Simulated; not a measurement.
MoS:
```cif
data_MoS
_chemical_formula_sum 'Mo1 S1'
_space_group_name_H-M_alt 'Pm-3m'
_space_group_IT_number 221
_space_group_name_Hall '-P 4 2 3'
_cell_length_a 2.97051
_cell_length_b 2.97051
_cell_length_c 2.97051
_cell_angle_alpha 90.000
_cell_angle_beta 90.000
_cell_angle_gamma 90.000
loop_
_atom_site_label
_atom_site_type_symbol
_atom_site_symmetry_multiplicity
_atom_site_Wyckoff_symbol
_atom_site_fract_x
_atom_site_fract_y
_atom_site_fract_z
_atom_site_occupancy
Mo1 Mo 1 a 0.00000 0.00000 0.00000 1
S1 S 1 b 0.50000 0.50000 0.50000 1
```

Relaxed with PBEsol.

### Question
Decompose the optical modes at the zone centre into irreducible representations, and say which are infrared and Raman allowed.

### Answer
Point group m-3m: Γ_opt = T1u. Infrared: T1u. Raman: none.

### Question
Assign frequencies (DFPT, the unnamed program at the PBEsol level (PAW)).

### Answer
T1u 204 cm⁻¹.

The cell is a constructed one: a structure type filled with these elements; neither database checked (COD, Materials Project) lists it. Its standing as an ambient phase is unchecked. Symmetry was held in the PBEsol relaxation; its stability against distortions is not shown here. The run is not spin-polarised. As this level gives no gap, phonon frequencies hold no LO–TO term and depend on the k-mesh and smearing (Fermi–Dirac, 0.1 eV here).

Potentials: the earlier of the program's two PAW sets. The files were generated under PBE; for other functionals the program regenerates the frozen cores, and for LDA and PBEsol the local potential too.
